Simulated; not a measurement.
Input file for the program:

Input:
```yaml
crystal:
  lattice:
    - [-2.0021208156, 2.8193134889, 6.0086740551]
    - [2.0021208156, -2.8193134889, 6.0086740551]
    - [2.0021208156, 2.8193134889, -6.0086740551]
  atoms:
    - { symbol: Y, position: [0.8358033083, 0.3358033083, 0.5] }
    - { symbol: Y, position: [0.1641966917, 0.6641966917, 0.5] }
    - { symbol: Y, position: [0.5, 0.0, 0.5] }
    - { symbol: Si, position: [0.0, 0.0, 0.0] }
    - { symbol: S, position: [0.6673794089, 0.6673794089, 0.0] }
    - { symbol: S, position: [0.3326205911, 0.3326205911, 0.0] }
kpoints:
  mp_grid: { grid: [13, 13, 13] }
hamiltonian:
  xc: r2scan
  pseudopotentials: { kind: paw }
scf:
  occupations: { method: gaussian, width: 0.05 }
relax:
  f_tol: 0.01
  max_steps: 60
  cell: { stress_tol: 0.008 }
output: { eigenvalues: true }
```

Output (shortened):

```
basis.fft_grid_basis auto: the FFT boxes are laid along the combinations [[1, 0, 1], [0, 1, 1], [0, 0, 1]] of the cell's own vectors, 5.639, 4.004 and 6.933 Å …
Pseudopotential: Y, paw, valence charge 11
Pseudopotential: Si, paw, valence charge 4
Pseudopotential: S, paw, valence charge 6
Functional definition: r2SCAN
Crystal: 6 atoms, lattice volume = 135.666 Å³
Basis set: ecut = 500 eV, 3421 PW (Γ), FFT grids on a1+a3, a2+a3, a3, exchange–correlation on 180×120×216 points (64 copies of the dense FFT grid, shifted against one another)
Bands: 31, of which v1, the nominal top of the filled ones, is band 25 counted from 1 (24 counted from 0)
Symmetry: 8 space group operations
Space group: Immm (ITA 71), of the structure as read, at distance tolerance 5.1e-5 Å
k-points: 343 of 2197
SCF iter   1: F=—  HF=-14041.110719 eV  |F-HF|=—  |Δ(HF+E_count)|=         —  Δρ=5.92e-3  dr2=7.49e-2  dr2_τ=3.20e-2  ethr=1.77e-3  ⟨swp⟩=6.2  Hψ=44641  notcnv=0  defer=11
preconditioner: auto → Kerker (q_TF=auto, 2.302 Å⁻¹)
SCF iter   2: F=—  HF=-14041.231330 eV  |F-HF|=—  |Δ(HF+E_count)|=   1.21e-1  Δρ=4.07e-3  dr2=3.94e-2  dr2_τ=3.20e-4  ethr=1.53e-4  ⟨swp⟩=2.6  Hψ=20879  notcnv=0  defer=546
SCF iter   3: F=—  HF=-14041.224786 eV  |F-HF|=—  |Δ(HF+E_count)|=   6.54e-3  Δρ=1.08e-3  dr2=2.41e-3  dr2_τ=2.39e-4  ethr=8.04e-5  ⟨swp⟩=3.8  Hψ=20976  notcnv=0  defer=546
SCF iter   4: F=—  HF=-14041.224858 eV  |F-HF|=—  |Δ(HF+E_count)|=   7.24e-5  Δρ=3.51e-4  dr2=4.18e-4  dr2_τ=6.15e-6  ethr=4.92e-6  ⟨swp⟩=2.0  Hψ=14372  notcnv=0  defer=546
SCF iter   5: F=—  HF=-14041.224848 eV  |F-HF|=—  |Δ(HF+E_count)|=   1.03e-5  Δρ=1.04e-4  dr2=5.68e-5  dr2_τ=7.44e-7  ethr=8.54e-7  ⟨swp⟩=2.0  Hψ=13499  notcnv=0  defer=546
SCF iter   6: F=—  HF=-14041.224771 eV  |F-HF|=—  |Δ(HF+E_count)|=   7.65e-5  Δρ=3.74e-5  dr2=3.10e-6  dr2_τ=6.15e-8  ethr=1.16e-7  ⟨swp⟩=2.0  Hψ=15090  notcnv=0  defer=546
SCF iter   7: F=-14041.224772 eV  HF=-14041.224772 eV  |F-HF|=3.25e-8  |Δ(HF+E_count)|=   9.11e-7  Δρ=6.55e-6  dr2=9.05e-8  dr2_τ=4.99e-9  ethr=2.04e-10  ⟨swp⟩=9.0  Hψ=54366  notcnv=0
SCF 1 converged in 7 iterations: F = -14041.224772 eV  dr2 = 9.05e-8
relax step   1: F+E_penalty+E_count = -14041.22477223 eV  Δ(F+E_penalty+E_count) = +0.000e0 eV  max|allowed force component| = 5.278e-3 eV/Å  Δτ_max = 0.0000 Å  P = -0.005 GPa  Ω = 135.666 Å³  (7 SCF iters, dr2 threshold 1.00e-7 eV, accepted)
Crystal: 6 atoms, lattice volume = 135.645 Å³
iter 1 solved again at ethr=8.19e-8 eV; its pass at ethr=3.10e-3 eV (dr2=4.01e-5 eV) is discarded
SCF iter   1: F=—  HF=-14041.224516 eV  |F-HF|=—  |Δ(HF+E_count)|=         —  Δρ=1.52e-4  dr2=3.69e-5  dr2_τ=4.92e-4  ethr=8.19e-8  ⟨swp⟩=3.2  Hψ=62050  notcnv=0
preconditioner: auto → Kerker (q_TF=auto, 2.302 Å⁻¹)
SCF iter   2: F=—  HF=-14041.224835 eV  |F-HF|=—  |Δ(HF+E_count)|=   3.19e-4  Δρ=8.80e-5  dr2=1.72e-5  dr2_τ=3.92e-7  ethr=7.53e-8  ⟨swp⟩=2.0  Hψ=19070  notcnv=0
SCF iter   3: F=—  HF=-14041.224833 eV  |F-HF|=—  |Δ(HF+E_count)|=   1.59e-6  Δρ=2.32e-5  dr2=9.45e-7  dr2_τ=2.23e-7  ethr=3.50e-8  ⟨swp⟩=2.0  Hψ=14620  notcnv=0
SCF iter   4: F=—  HF=-14041.224759 eV  |F-HF|=—  |Δ(HF+E_count)|=   7.36e-5  Δρ=1.19e-5  dr2=2.67e-7  dr2_τ=1.43e-8  ethr=1.93e-9  ⟨swp⟩=2.4  Hψ=16933  notcnv=0
SCF iter   5: F=—  HF=-14041.224760 eV  |F-HF|=—  |Δ(HF+E_count)|=   8.59e-8  Δρ=2.45e-6  dr2=1.08e-8  dr2_τ=8.54e-10  ethr=5.46e-10  ⟨swp⟩=2.8  Hψ=18190  notcnv=0
SCF iter   6: F=-14041.224760 eV  HF=-14041.224760 eV  |F-HF|=7.51e-10  |Δ(HF+E_count)|=   7.21e-9  Δρ=8.65e-7  dr2=1.05e-9  dr2_τ=1.14e-10  ethr=1.80e-11  ⟨swp⟩=4.3  Hψ=33606  notcnv=0
SCF 2 converged in 6 iterations: F = -14041.224760 eV  dr2 = 1.05e-9
relax step   2: F+E_penalty+E_count = -14041.22475951 eV  Δ(F+E_penalty+E_count) = +1.272e-5 eV  max|allowed force component| = 9.383e-3 eV/Å  Δτ_max = 0.0021 Å  P = -0.006 GPa  Ω = 135.645 Å³  energy of the carried Pulay correction = +3.839e-6 eV  (6 SCF …
Crystal: 6 atoms, lattice volume = 135.648 Å³
iter 1 solved again at ethr=3.31e-8 eV; its pass at ethr=3.10e-3 eV (dr2=1.62e-5 eV) is discarded
SCF iter   1: F=—  HF=-14041.224775 eV  |F-HF|=—  |Δ(HF+E_count)|=         —  Δρ=8.96e-5  dr2=1.51e-5  dr2_τ=1.82e-4  ethr=3.31e-8  ⟨swp⟩=2.8  Hψ=62701  notcnv=0
preconditioner: auto → Kerker (q_TF=auto, 2.302 Å⁻¹)
SCF iter   2: F=—  HF=-14041.224884 eV  |F-HF|=—  |Δ(HF+E_count)|=   1.08e-4  Δρ=5.22e-5  dr2=7.25e-6  dr2_τ=1.27e-7  ethr=3.08e-8  ⟨swp⟩=2.0  Hψ=18888  notcnv=0
SCF iter   3: F=—  HF=-14041.224884 eV  |F-HF|=—  |Δ(HF+E_count)|=   2.94e-7  Δρ=1.45e-5  dr2=3.92e-7  dr2_τ=8.94e-8  ethr=1.48e-8  ⟨swp⟩=2.0  Hψ=14671  notcnv=0
SCF iter   4: F=—  HF=-14041.224812 eV  |F-HF|=—  |Δ(HF+E_count)|=   7.22e-5  Δρ=7.68e-6  dr2=1.20e-7  dr2_τ=5.64e-9  ethr=8.00e-10  ⟨swp⟩=2.1  Hψ=15062  notcnv=0
SCF iter   5: F=—  HF=-14041.224812 eV  |F-HF|=—  |Δ(HF+E_count)|=   2.88e-8  Δρ=1.56e-6  dr2=4.48e-9  dr2_τ=3.25e-10  ethr=2.46e-10  ⟨swp⟩=2.8  Hψ=17810  notcnv=0
SCF iter   6: F=—  HF=-14041.224812 eV  |F-HF|=—  |Δ(HF+E_count)|=   2.83e-9  Δρ=5.53e-7  dr2=4.02e-10  dr2_τ=4.59e-11  ethr=9.13e-12  ⟨swp⟩=2.0  Hψ=16316  notcnv=0
SCF iter   7: F=—  HF=-14041.224812 eV  |F-HF|=—  |Δ(HF+E_count)|=  4.58e-10  Δρ=1.18e-7  dr2=2.82e-11  dr2_τ=1.25e-12  ethr=1.00e-12  ⟨swp⟩=2.0  Hψ=16929  notcnv=0
SCF iter   8: F=-14041.224812 eV  HF=-14041.224812 eV  |F-HF|=5.46e-12  |Δ(HF+E_count)|=  2.91e-11  Δρ=2.29e-8  dr2=1.24e-12  dr2_τ=6.80e-14  ethr=1.00e-12  ⟨swp⟩=4.3  Hψ=44140  notcnv=0
SCF 3 converged in 8 iterations: F = -14041.224812 eV  dr2 = 1.24e-12
relax step   3: F+E_penalty+E_count = -14041.22481188 eV  Δ(F+E_penalty+E_count) = -3.965e-5 eV  max|allowed force component| = 5.225e-4 eV/Å  Δτ_max = 0.0008 Å  P = +0.002 GPa  Ω = 135.648 Å³  energy of the carried Pulay correction = +3.500e-6 eV  (8 SCF iters, accepted)
Crystal: 6 atoms, lattice volume = 135.648 Å³
iter 1 solved again at ethr=2.07e-7 eV; its pass at ethr=3.10e-3 eV (dr2=1.02e-4 eV) is discarded
SCF iter   1: F=—  HF=-14041.224881 eV  |F-HF|=—  |Δ(HF+E_count)|=         —  Δρ=2.50e-6  dr2=9.69e-9  dr2_τ=2.81e-9  ethr=2.07e-7  ⟨swp⟩=3.1  Hψ=70757  notcnv=0
preconditioner: auto → Kerker (q_TF=auto, 2.302 Å⁻¹)
SCF iter   2: F=—  HF=-14041.224808 eV  |F-HF|=—  |Δ(HF+E_count)|=   7.29e-5  Δρ=1.40e-6  dr2=2.77e-9  dr2_τ=9.40e-10  ethr=1.98e-11  ⟨swp⟩=3.1  Hψ=21391  notcnv=0
SCF iter   3: F=—  HF=-14041.224808 eV  |F-HF|=—  |Δ(HF+E_count)|=  2.98e-10  Δρ=9.36e-7  dr2=1.07e-9  dr2_τ=1.64e-10  ethr=5.65e-12  ⟨swp⟩=1.2  Hψ=10832  notcnv=0
SCF iter   4: F=—  HF=-14041.224808 eV  |F-HF|=—  |Δ(HF+E_count)|=  5.64e-11  Δρ=1.09e-7  dr2=4.99e-12  dr2_τ=3.01e-12  ethr=2.19e-12  ⟨swp⟩=2.0  Hψ=14665  notcnv=0
SCF iter   5: F=-14041.224808 eV  HF=-14041.224808 eV  |F-HF|=1.82e-12  |Δ(HF+E_count)|=  7.28e-12  Δρ=1.92e-8  dr2=5.76e-13  dr2_τ=8.66e-14  ethr=1.00e-12  ⟨swp⟩=6.0  Hψ=44952  notcnv=0
SCF 4 converged in 5 iterations: F = -14041.224808 eV  dr2 = 5.76e-13
relax step   4: F+E_penalty+E_count = -14041.22480762 eV  Δ(F+E_penalty+E_count) = +4.260e-6 eV  max|allowed force component| = 5.235e-4 eV/Å  Δτ_max = 0.0000 Å  P = +0.002 GPa  Ω = 135.648 Å³  stress off target by 2.58e-3 GPa  SCF on the basis re-selected at …
basis re-selected at this cell: Δ(F+E_penalty+E_count) = +4.260e-6 eV, ΔP =  0.000 GPa vs the last step
the relaxation is at rest under the 8 symmetry operations that the run kept from its start: a minimum is not shown …
SCF converged after 5 iterations
Stability not checked: this state was not tested for a lower state beside it, because too few of the mixer's solves of this state at the end of the SCF gave a …
Free energy (F): -14041.224808 eV
Harris-Foulkes:  -14041.224808 eV  (|F-HF|=1.82e-12)
Internal energy: -14041.222377 eV  (E = F + TS)
E sigma→0 (E₀):  -14041.223592 eV
Entropy (-TS):   -0.002431 eV (-0.405 meV/atom)
Fermi energy:    10.714053 eV
--- Per-component energies (eV) ---
  E_band       = -324.066034
  E_kinetic    = 1173.411421
  E_local      = -1941.184581  (includes V_loc(G=0)·N_el)
  E_nonlocal   = 230.134452
  E_hartree    = 619.787155
  E_xc         = -744.617528
  E_vxc        = -911.511385  (∫ρ·V_xc dr)
  E_paw        = -10263.440329  (= ΣΔE_a)
  E_vpaw       = -161.201378  (= ΣTr[D̂ρ^β])
  E_aug_tail   = 0.000017  (compensation charges beyond the density's cutoff)
  E_vtau       = 46.711113  (kinetic-family band-sum trace: ∫τ·v_τ [+ j·A + Jᵃ·Aᵃ] dr)
  E_ewald      = -3114.555158
  E_core_change = -0.757827  (= ΣΔE_core)
  E_smearing   = -0.002431  (= −TS)
  E_closure    =  0.000000  (closes the sum)
  Σ components = -14041.224808   (vs F -14041.224808, Δ=0.00e0)
  [band-id]    e_kinetic+e_local+e_nonlocal+2·e_hartree+e_vxc+e_vpaw+e_augmentation_tail+e_vtau = -324.066030   (vs E_band -324.066034, Δ=4.01e-6)
--- Forces (eV/Å), atoms counted from 1 ---
  atom   1  Y      0.00000000     0.00000000    -0.00052347
  atom   2  Y      0.00000000     0.00000000     0.00052347
  atom   3  Y      0.00000000     0.00000000     0.00000000
  atom   4  Si     0.00000000     0.00000000     0.00000000
  atom   5  S      0.00000000     0.00000000    -0.00012133
  atom   6  S      0.00000000     0.00000000     0.00012133
  max |Σ_I F_I| component: 1.08e-19 eV/Å
--- Stress (GPa, compression-positive) ---
        0.000769       0.000000       0.000000
        0.000000       0.001969       0.000000
        0.000000       0.000000       0.002581
  P = ⅓ Tr σ = 0.0018 GPa (0.018 kbar)
--- Band table (eV; the first three rows and the last of 343) ---
  k-point 0: bands = ["-34.0671", "-33.9685", "-33.9544", "-13.5695", "-13.4714", "-13.4405", "-13.4307", "-13.4039", "-13.2664", "-13.2645", "-13.2521", "-13.2280", "-4.3530", "-3.7664", "2.7138", "4.9378", "5.5216", "5.8252", "5.8908", "6.3950", "6.6163", …
  k-point 1: bands = ["-34.0666", "-33.9680", "-33.9544", "-13.5728", "-13.4628", "-13.4501", "-13.4420", "-13.3861", "-13.2731", "-13.2712", "-13.2524", "-13.2367", "-4.3122", "-3.7658", "2.7389", "4.9625", "5.4281", "5.8553", "5.9176", "6.3494", "6.5193", …
  k-point 2: bands = ["-34.0654", "-33.9663", "-33.9543", "-13.5756", "-13.4775", "-13.4507", "-13.4467", "-13.3604", "-13.3023", "-13.2881", "-13.2535", "-13.2479", "-4.1986", "-3.7641", "2.8143", "5.0317", "5.2776", "5.7735", "6.0358", "6.2115", "6.2461", …
  k-point 342: bands = ["-34.0659", "-33.9656", "-33.9575", "-13.5462", "-13.5116", "-13.4566", "-13.3686", "-13.3574", "-13.3215", "-13.2861", "-13.2707", "-13.2291", "-4.0659", "-4.0201", "2.4503", "5.5363", "5.6108", "5.7133", "6.2704", "6.3185", "6.5809", …
--- Relaxed structure (3 steps of the walk, 2 accepted, 1 SCFs on fresh bases) ---
  F+E_penalty+E_count = -14041.22480762 eV   max|allowed force component| = 5.235e-4 eV/Å   (the final SCF, on the basis selected at the relaxed cell)
  cell:  # Å, volume = 135.6476 Å³
    - [-2.0033421035609655, 2.8192892248275667, 6.0042316760516306]
    - [2.0033421035609655, -2.8192892248275667, 6.0042316760516306]
    - [2.0033421035609655, 2.8192892248275667, -6.0042316760516306]
  atoms:
    - { symbol: Y, position: [0.8357375539376222, 0.33573755393762206, 0.5000000000000001] }
    - { symbol: Y, position: [0.16426244606237808, 0.664262446062378, 0.5] }
    - { symbol: Y, position: [0.5, 0.0, 0.5] }
    - { symbol: Si, position: [0.0, 0.0, 0.0] }
    - { symbol: S, position: [0.6673382679812464, 0.6673382679812464, 0.0] }
    - { symbol: S, position: [0.33266173201875365, 0.33266173201875365, 0.0] }
```

Cost: about 10 core-minutes (a rough figure) on shared cores.

The workflow started from a Materials Project entry (that database holds measured and hypothetical structures alike); the Crystallography Open Database copy checked does not list it. Whether it is the stable phase at ambient conditions was not checked. The cell was relaxed with r²SCAN under the symmetry of its start; whether a distortion lowers the energy is not shown. The run is not spin-polarised. Scalar-relativistic: spin–orbit coupling is off unless named, which matters more the heavier the elements.

Potentials: the later of the program's two PAW sets.

The program is a plane-wave DFT code.
